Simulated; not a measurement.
La:
```
CELL_PARAMETERS angstrom
      0.00000     3.28108     3.28108
      3.28108     0.00000     3.28108
      3.28108     3.28108     0.00000
ATOMIC_POSITIONS crystal
  La 0.00000 0.00000 0.00000
  La 0.25000 0.25000 0.25000
```

Relaxed with PBEsol. Special points in fractions of this cell's reciprocal vectors: Γ (0.000, 0.000, 0.000); X (0.500, 0.000, 0.500); U (0.625, 0.250, 0.625); K (0.375, 0.375, 0.750); L (0.500, 0.500, 0.500); W (0.500, 0.250, 0.750).

Problem. List the band energies nearest the Fermi level at these points for the unnamed program at the PBEsol level (PAW).

Solution. In eV from the Fermi level; about four levels below and three above (degenerate sets whole), none deeper than 8.9 eV; points with the same levels are listed once.

```
k                    below                above
-  -----------------------  -------------------
Γ        -2.36 -0.77 -0.77       0.94 0.94 0.94
X  -1.78 -1.78 -0.14 -0.14  0.75 0.75 1.79 1.79
U        -2.14 -1.39 -0.69       0.66 0.97 1.00
L  -1.22 -0.63 -0.63 -0.17       0.06 0.06 1.73
W              -1.96 -1.96  0.06 0.06 1.26 1.26
```

Space group Fd-3m (diamond). The start of the workflow was typed in or built on a structure type; neither database checked (COD, Materials Project) lists it. It is not the phase usual at ambient conditions (space group No. 194). The cell was relaxed with PBEsol under the symmetry of its start. At this level the phase is mechanically unstable. The volume moved by -40 % from the start of the relaxation. Scalar-relativistic: spin–orbit coupling is off unless named, which matters more the heavier the elements.

Potentials: the earlier of the program's two PAW sets. The files were generated under PBE; for other functionals the program regenerates the frozen cores, and for LDA and PBEsol the local potential too.
